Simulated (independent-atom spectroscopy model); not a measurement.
## CaCo₂As₂: photoelectron survey

Material: CaCo₂As₂, density 6.301 g/cm³ (from a DFT-relaxed cell). Peak areas are calculated for a homogeneous solid (computed cross sections, dipole angular factors, TPP-2M paths, tabulated binding energies of the elements, no chemical shifts). The TPP-2M gap parameter is set to 0, which shortens the paths if the solid is an insulator. Listed are full shells bound by more than 14 eV, with kinetic energy above 150 eV and area above 1 % of the strongest (a doublet is listed only if both partners pass the cuts on binding and kinetic energy, and then whole if its stronger partner passes 1 %); Auger lines and the 2s levels of N, O and F are left out, and shallow levels are bands in real solids.

Conditions: photon energy 1253.6 eV, 60° between source and analyser.

```csv
binding energy (eV),assignment,relative intensity
25.4,Ca 3p,4.2
41.7,As 3d,32.1
44.3,Ca 3s,2.6
58.9,Co 3p3/2,19.7
59.9,Co 3p1/2,10.1
101.0,Co 3s,11.5
141.2,As 3p3/2,38.1
146.2,As 3p1/2,19.6
204.7,As 3s,17.2
346.2,Ca 2p3/2,22.3
349.7,Ca 2p1/2,11.4
438.4,Ca 2s,14.4
778.1,Co 2p3/2,100.0
793.2,Co 2p1/2,50.4
925.1,Co 2s,27.4
```

Question: How do the shares of the listed intensity compare with the atomic fractions?

Answer: Co: 57.5 % of the intensity, 40.0 % of the atoms; As: 28.1 % of the intensity, 40.0 % of the atoms; Ca: 14.4 % of the intensity, 20.0 % of the atoms. Subshell cross sections and mean free paths differ from peak to peak.
